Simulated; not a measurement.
SiO2:
```
SiO2
1.0
    5.02842     0.00000     0.00000
    0.00000     5.02842     0.00000
    0.00000     0.00000     7.01050
Si O
4 8
Direct
  0.20197   0.20197   0.00000
  0.29803   0.70197   0.75000
  0.79803   0.79803   0.50000
  0.70197   0.29803   0.25000
  0.60185   0.73960   0.67830
  0.76040   0.10185   0.42830
  0.39815   0.26040   0.17830
  0.23960   0.89815   0.92830
  0.10185   0.76040   0.57170
  0.26040   0.39815   0.82170
  0.89815   0.23960   0.07170
  0.73960   0.60185   0.32170
```

Relaxed with PBEsol. Special points in fractions of this cell's reciprocal vectors: Γ (0.000, 0.000, 0.000); X (0.000, 0.500, 0.000); M (0.500, 0.500, 0.000); Z (0.000, 0.000, 0.500); R (0.000, 0.500, 0.500); A (0.500, 0.500, 0.500).

### Question
List the band energies nearest the valence-band maximum at these points for DFT-PBEsol with PAW potentials.

### Answer
In eV from the valence-band maximum; about four levels below and three above (degenerate sets whole), none deeper than 8.9 eV; points with the same levels are listed once.

| k | below | above |
|---|---|---|
| Γ | -0.68 -0.28 -0.28 0.00 | 5.57 8.67 8.67 |
| X | -0.64 -0.64 -0.48 -0.48 | 7.57 7.57 9.13 9.13 |
| M | -0.59 -0.59 -0.55 -0.55 | 8.56 8.56 8.66 8.66 |
| Z | -0.52 -0.52 -0.39 -0.39 | 6.80 6.80 9.27 9.27 |
| R | -0.92 -0.92 -0.17 -0.17 | 7.83 7.83 8.84 8.84 |
| A | -0.63 -0.63 -0.63 -0.63 | 9.07 9.07 9.07 9.07 |

Space group P4_32_12. The workflow started from a Materials Project entry (that database holds measured and hypothetical structures alike); the Crystallography Open Database files this formula in space group No. 96, but the cells were not matched. It is not the phase usual at ambient conditions (space group No. 92, 152, 154). The cell was relaxed with PBEsol under the symmetry of its start; whether a distortion lowers the energy is not shown.

Potentials: the earlier of the program's two PAW sets. The files were generated under PBE; for other functionals the program regenerates the frozen cores, and for LDA and PBEsol the local potential too.
